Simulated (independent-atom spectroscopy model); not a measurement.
**X-ray reflectivity of In / Si**

Model calculation of the specular X-ray reflectivity by Parratt recursion with Névot-Croce roughness and Henke factors; no beam divergence or background; θ is the grazing angle of incidence, not 2θ. Photon energy 17479.3 eV; layers from the top.

```
layer  density (g/cm³)  thickness (nm)  roughness of its top (nm)
   In             7.28            12.8                       0.99
   Si             2.33       substrate                       0.48
```

(θ (°), log₁₀ R): (0.090, -0.02), (0.130, -0.06), (0.170, -0.28), (0.210, -1.37), (0.250, -1.91), (0.290, -1.79), (0.330, -2.57), (0.370, -3.59), (0.410, -2.78), (0.450, -3.04), (0.490, -4.15), (0.530, -3.96), (0.570, -3.68), (0.610, -4.03), (0.650, -4.75), (0.690, -4.54), (0.730, -4.48), (0.770, -4.80), (0.810, -5.14), (0.850, -5.12), (0.890, -5.20), (0.930, -5.43), (0.970, -5.62), (1.010, -5.71), (1.050, -5.84), (1.090, -6.02), (1.130, -6.18), (1.170, -6.31), (1.210, -6.45), (1.250, -6.61), (1.290, -6.77), (1.330, -6.92), (1.370, -7.07), (1.410, -7.23), (1.450, -7.39), (1.490, -7.55), (1.530, -7.71), (1.570, -7.87), (1.610, -8.04), (1.650, -8.20), (1.690, -8.37), (1.730, -8.55), (1.770, -8.72), (1.810, -8.90)

The reflectivity stays below one half from 0.21° on. Away from its ends the grid shows 4 minima deeper than 0.02 in log₁₀ R, and log₁₀ R is -8.9 at 1.81°. Above the critical angle this step would barely resolve the fastest fringes.
